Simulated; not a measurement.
Nd:
```yaml
crystal:
  lattice:
    - [3.39195, 0.00000, 0.00000]
    - [-1.69597, 2.93751, 0.00000]
    - [0.00000, 0.00000, 10.91665]
  atoms:
    - { symbol: Nd, position: [0.00000, 0.00000, 0.00000], spin: 3.9 }
    - { symbol: Nd, position: [0.00000, 0.00000, 0.50000], spin: 3.9 }
    - { symbol: Nd, position: [0.33333, 0.66667, 0.25000], spin: 3.8 }
    - { symbol: Nd, position: [0.66667, 0.33333, 0.75000], spin: 3.8 }
```

Relaxed with PBEsol. Special points in fractions of this cell's reciprocal vectors: Γ (0.000, 0.000, 0.000); M (0.500, 0.000, 0.000); K (0.333, 0.333, 0.000); A (0.000, 0.000, 0.500); L (0.500, 0.000, 0.500); H (0.333, 0.333, 0.500).

### Question
List the band energies nearest the Fermi level at these points for the unnamed program at the PBEsol level (PAW).

### Answer
In eV from the Fermi level; about four levels below and three above (degenerate sets whole), none deeper than 8.9 eV; points with the same levels are listed once.

| k | below | above |
|---|---|---|
| Γ ↑ | -0.12 -0.12 -0.10 -0.04 | 0.01 0.01 0.03 0.03 |
| M ↑ | -0.25 -0.25 -0.19 -0.14 -0.05 | 0.11 0.12 0.15 |
| K ↑ | -0.18 -0.11 -0.06 -0.06 | 0.11 0.14 0.14 |
| A ↑ | -0.07 -0.07 -0.07 -0.07 | 0.00 0.00 0.09 0.09 0.09 0.09 |
| L ↑ | -0.17 -0.17 -0.01 -0.01 | 0.17 0.17 0.32 0.32 |
| H ↑ | -0.12 -0.12 -0.06 -0.06 | 0.24 0.24 0.34 0.34 |
| Γ ↓ | -3.01 -1.45 -1.39 -1.34 | 1.03 1.26 1.32 |
| M ↓ | -1.73 -1.25 -0.74 -0.15 | 0.32 0.37 1.08 |
| K ↓ | -0.70 -0.70 -0.20 | 0.01 0.01 1.07 |
| A ↓ | -2.39 -2.39 -1.32 -1.32 | 1.15 1.15 1.38 1.38 |
| L ↓ | -1.03 -1.03 -0.67 -0.67 | 1.21 1.21 1.69 1.69 |
| H ↓ | -0.93 -0.93 | 0.29 0.29 0.59 0.59 |

Space group P6_3/mmc (dhcp (α-La type)). The cell was relaxed with PBEsol under the symmetry of its start. Spin order of the final state: ferromagnetic, chosen from 3 collinear starts compared on coarse meshes (ties went to the first, and starts can fall back to one state), not a proven ground state. The volume lies over 15 % below that of the usual cell of this phase: another minimum, or an error of the functional. The 4f shell is in the valence, and the state reached may lie above the lowest one. No Hubbard U is applied. Scalar-relativistic: spin–orbit coupling is off unless named, which matters more the heavier the elements.

Potentials: the later of the program's two PAW sets.
